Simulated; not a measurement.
Cu₂WSe₄:
```xyz
7
Lattice="-2.7636 2.7636 5.4401 2.7636 -2.7636 5.4401 2.7636 2.7636 -5.4401" Properties=species:S:1:pos:R:3 pbc="T T T"
Cu     2.7636     0.0000     0.0000
Cu     0.0000     2.7636     0.0000
W      0.0000     0.0000     0.0000
Se    -1.4211     1.4211     6.8473
Se     1.4211     1.4211     4.0330
Se     1.4211    -1.4211     6.8473
Se     1.3425     1.3425    -1.4072
```

Relaxed with r²SCAN+D4. Special points in fractions of this cell's reciprocal vectors: Γ (0.000, 0.000, 0.000); X (0.000, 0.000, 0.500); P (0.250, 0.250, 0.250); N (0.000, 0.500, 0.000); M (0.500, 0.500, -0.500); S (0.315, 0.685, -0.315); S0 (-0.315, 0.315, 0.315); R (-0.129, 0.129, 0.500); G (0.500, 0.500, -0.129).

Q: List the band energies nearest the valence-band maximum at these points for DFT-r²SCAN+D4 with PAW potentials.

A: In eV from the valence-band maximum; about four levels below and three above (degenerate sets whole), none deeper than 8.9 eV; points with the same levels are listed once.

```csv
k,below,above
Γ,-1.94 -0.81 -0.81 -0.77,1.47 1.79 2.00
X,-1.86 -0.76 -0.01 0.00,1.63 2.13 2.70
P,-1.87 -0.38 -0.38 -0.01,1.83 2.13 2.43
N,-1.67 -1.12 -0.79 -0.36,1.60 1.90 2.31
M,-1.53 -0.84 -0.72 -0.72,1.42 1.47 1.99
S,-1.67 -1.10 -0.88 -0.32,1.58 1.83 2.06
R,-1.83 -0.79 -0.25 -0.14,1.72 1.93 2.52
```

Space group I-42m. The first step of the workflow began from a Materials Project structure, measured or hypothetical; the Crystallography Open Database copy checked does not list it. Whether it is the stable phase at ambient conditions was not checked. The r²SCAN+D4 relaxation kept the symmetry of its start; whether a distortion lowers the energy is not shown. No spin polarisation was allowed. Scalar-relativistic: spin–orbit coupling is off unless named, which matters more the heavier the elements.

Potentials: the later of the program's two PAW sets.
